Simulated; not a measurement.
## Relaxing a structure of Ru

The start is a generated trial cell of Ru in the AFLOW prototype A_hP4_194_f (as in C). The structure is fully relaxed (lattice and positions, P = 0) with r2SCAN (plane waves to 500 eV, PAW, scalar-relativistic). The first steps use a coarse 11×11×6 k-mesh.

Input geometry:
```
Ru
1.0
    3.34379     0.00000     0.00000
   -1.67189     2.89581     0.00000
    0.00000     0.00000     5.57698
Ru
4
Cartesian
  0.00000   1.93054   0.33434
  1.67189   0.96527   3.12283
  1.67189   0.96527   5.24264
  0.00000   1.93054   2.45415
```

How do the shortest distances between atoms change?

The closest pairs of elements (up to four, under 3.6 Å), start → end: Ru–Ru 2.04 → 2.32 Å.

Write out the relaxed structure.


```cif
data_Ru4
_chemical_formula_sum 'Ru4'
_space_group_name_H-M_alt 'P63/mmc'
_space_group_IT_number 194
_space_group_name_Hall '-P 6c 2c'
_cell_length_a 3.70107
_cell_length_b 3.70107
_cell_length_c 6.67750
_cell_angle_alpha 90.000
_cell_angle_beta 90.000
_cell_angle_gamma 120.000
loop_
_atom_site_label
_atom_site_type_symbol
_atom_site_symmetry_multiplicity
_atom_site_Wyckoff_symbol
_atom_site_fract_x
_atom_site_fract_y
_atom_site_fract_z
_atom_site_occupancy
Ru1 Ru 4 f 0.33333 0.66667 0.06814 1
```

The space group stays P6₃/mmc (No. 194) (the run could not lower it); the end is AFLOW prototype A_hP4_194_f (as in C), with 4 atoms in the primitive cell. Final values are on a 15×15×7 k-mesh of the relaxed cell. The start holds a very short contact (Ru–Ru 2.04 Å). No spin polarisation in the result.

The run could not lower the symmetry of its start; a shaken copy of this end point relaxes with r2SCAN to P6₃/mmc (No. 194), 1.18 eV/atom lower.

The relaxed structure here is a generated cell of Ru: the first start was made by placing the elements on the sites of a structure type, and the end was not matched to a known phase here, so it may be hypothetical. A known form of Ru has the same space group but another cell.
